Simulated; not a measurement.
A starting guess for Os:

```
CELL_PARAMETERS angstrom
      0.00000     2.81576     2.81576
      2.81576     0.00000     2.81576
      2.81576     2.81576     0.00000
ATOMIC_POSITIONS crystal
  Os 0.00000 0.00000 0.00000
  Os 0.25000 0.25000 0.25000
```

Question: What pressure does plane-wave PAW PBE find here?

Answer: -7.5 GPa.

Question: Cell and atoms are relaxed under the start's symmetry. What changes?

Answer: The volume shrinks by 4.0 % and the energy changes by -22 meV/atom; space group Fd-3m. Structure at the end of this first relaxation, on a coarse k-mesh:
```
CELL_PARAMETERS angstrom
      0.00000     2.77816     2.77816
      2.77816     0.00000     2.77816
      2.77816     2.77816     0.00000
ATOMIC_POSITIONS crystal
  Os 0.00000 0.00000 0.00000
  Os 0.25000 0.25000 0.25000
```

The start of the workflow was typed in or built on a structure type; neither database checked (COD, Materials Project) lists it. It is not the phase usual at ambient conditions (space group No. 194). The PBE relaxation kept the symmetry of its start; its stability against distortions is not shown here. The run is not spin-polarised. Spin–orbit coupling is left out wherever it is not named.

Potentials: the earlier of the program's two PAW sets.
